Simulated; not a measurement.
Problem. Each is relaxed and computed with PBEsol in a plane-wave PAW code. Which is the only metal?
A. MgInGaO4, R3m (Pearson symbol hR7)
B. GaN, P4_2/mnm (Ga on 4g, N on 4f)
C. GaSb, NiAs type
D. GaAs, P4_2/mnm (Ga on 4g, As on 4f)

Solution. C, GaSb, NiAs type. GaSb: metal; MgInGaO4: gap 2.07 eV (indirect); GaN: gap 1.87 eV; GaAs: gap 0.48 eV. Constructed cells (a structure type filled with these elements, in neither database checked): MgInGaO4, R3m (Pearson symbol hR7). Typed or built starts, not in the databases checked: GaSb, NiAs type; GaN, P4_2/mnm (Ga on 4g, N on 4f); GaAs, P4_2/mnm (Ga on 4g, As on 4f). Not the usual ambient phase: GaSb, NiAs type; GaN, P4_2/mnm (Ga on 4g, N on 4f); GaAs, P4_2/mnm (Ga on 4g, As on 4f). All cells were relaxed under the symmetry of their starts (and spin orders); stability against distortions was not tested throughout. Scalar-relativistic: spin–orbit coupling is off unless named, which matters more the heavier the elements.

Potentials: the earlier of the program's two PAW sets. The files were generated under PBE; for other functionals the program regenerates the frozen cores, and for LDA and PBEsol the local potential too.
